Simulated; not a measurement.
A starting guess for Re:

```
CELL_PARAMETERS angstrom
      2.76100     0.00000     0.00000
     -1.38050     2.39110     0.00000
      0.00000     0.00000    13.36800
ATOMIC_POSITIONS crystal
  Re 0.00000 0.00000 0.66667
  Re 0.33333 0.66667 0.83333
  Re 0.00000 0.00000 0.00000
  Re 0.33333 0.66667 0.16667
  Re 0.00000 0.00000 0.33333
  Re 0.66667 0.33333 0.50000
```

Problem. What pressure and largest force component does PBE (plane waves, PAW) find here?

Solution. 6.1 GPa and 0.04 eV/Å.

Problem. Cell and atoms are relaxed under the start's symmetry. What changes?

Solution. The volume grows by 1.6 % and the energy changes by -5 meV/atom; space group P-6m2. Structure at the end of this first relaxation, on a coarse k-mesh:
```
CELL_PARAMETERS angstrom
      2.77726     0.00000     0.00000
     -1.38863     2.40517     0.00000
      0.00000     0.00000    13.42805
ATOMIC_POSITIONS crystal
  Re 0.00000 0.00000 0.66677
  Re 0.33333 0.66667 0.83313
  Re 0.00000 0.00000 0.00000
  Re 0.33333 0.66667 0.16687
  Re 0.00000 0.00000 0.33323
  Re 0.66667 0.33333 0.50000
```

The start of the workflow was typed in or built on a structure type; neither database checked (COD, Materials Project) lists it. It is not the phase usual at ambient conditions (space group No. 194). The PBE relaxation kept the symmetry of its start; whether a distortion lowers the energy is not shown. No spin polarisation was allowed. Scalar-relativistic: spin–orbit coupling is off unless named, which matters more the heavier the elements.

Potentials: the earlier of the program's two PAW sets.
